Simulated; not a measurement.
W (bcc (W type)), relaxed and computed with several functionals (plane waves, PAW).

```csv
functional,a (Å)
r²SCAN,3.169
PBEsol,(withheld)
r²SCAN+D4,3.163
PBE,3.184
```

What belongs in the gaps?


- PBEsol, a (Å): 3.155

All cells were relaxed under the symmetry of their starts (and spin orders); stability against distortions was not tested throughout. Rows with no word on spin ran without spin polarisation. Scalar-relativistic: spin–orbit coupling is off unless named, which matters more the heavier the elements.

Potentials: the earlier of the program's two PAW sets. The files were generated under PBE; for other functionals the program regenerates the frozen cores, and for LDA and PBEsol the local potential too.

The program is a plane-wave DFT code.
